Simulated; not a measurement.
A: NbH (space group Cmme), a = 3.588 Å, b = 4.762 Å, c = 4.771 Å, α = β = γ = 90.00°
B: LiHfSe$_{2}$ (space group P-3m1), a = 3.656 Å, b = 3.656 Å, c = 6.588 Å, α = 90.00°, β = 90.00°, γ = 120.00°
C: RhPb₂ (space group I4/mcm), a = b = 6.6782 Å, c = 5.8137 Å, α = β = γ = 90.00°

Scan: energy against volume (even scaling of the relaxed cell, symmetry kept). One method and one kind of scan serve all of them; meshes and ranges differ. All were relaxed with their symmetry unable to fall. LiHfSe2 is run without spin polarisation. NbH is run without spin polarisation. RhPb2 is run without spin polarisation. Spin-orbit coupling is left out. This structure of LiHfSe2 comes from the Materials Project and wasn't matched to a measured cell, so whether it has been observed is unchecked. This structure of NbH comes from the Materials Project and wasn't matched to a measured cell, so whether it has been observed is unchecked.

**Question.** Rank these by bulk modulus at fixed cell shape (fitted) (lowest first), as PBEsol (plane waves to 420 eV, PAW, scalar-relativistic) gives it.

**Answer.** B (59.4 GPa), C (96.8 GPa), A (197 GPa)

(A scan under strain: stresses follow from slopes of the energy per volume, elastic moduli from its curvatures.)
